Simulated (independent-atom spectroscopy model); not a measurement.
**X-ray reflectivity of LiNbO₃ / SiO₂**

Calculated: specular X-ray reflectivity by Parratt recursion with Névot-Croce roughness and Henke factors; no beam divergence or background; θ is the grazing angle of incidence, not 2θ. Photon energy 8047.8 eV; layers from the top.

```
 layer  density (g/cm³)  thickness (nm)  roughness of its top (nm)
LiNbO₃             4.37            3.57                       0.37
  SiO₂              2.2       substrate                       0.16
```

(θ (°), log₁₀ R): (0.100, -0.01), (0.150, -0.02), (0.200, -0.04), (0.250, -0.67), (0.300, -1.01), (0.350, -1.25), (0.400, -1.44), (0.450, -1.61), (0.500, -1.77), (0.550, -1.92), (0.600, -2.06), (0.650, -2.21), (0.700, -2.36), (0.750, -2.51), (0.800, -2.66), (0.850, -2.82), (0.900, -2.99), (0.950, -3.17), (1.000, -3.37), (1.050, -3.58), (1.100, -3.81), (1.150, -4.07), (1.200, -4.32), (1.250, -4.54), (1.300, -4.65), (1.350, -4.61), (1.400, -4.52), (1.450, -4.43), (1.500, -4.36), (1.550, -4.31), (1.600, -4.28), (1.650, -4.27), (1.700, -4.27), (1.750, -4.30), (1.800, -4.33), (1.850, -4.38), (1.900, -4.44), (1.950, -4.51), (2.000, -4.60), (2.050, -4.70), (2.100, -4.81), (2.150, -4.95), (2.200, -5.11), (2.250, -5.30), (2.300, -5.52), (2.350, -5.81), (2.400, -6.20), (2.450, -6.81), (2.500, -7.70), (2.550, -6.87)

The reflectivity stays below one half from 0.25° on. Away from its ends the grid shows 2 minima deeper than 0.02 in log₁₀ R, and log₁₀ R is -6.9 at 2.55°.
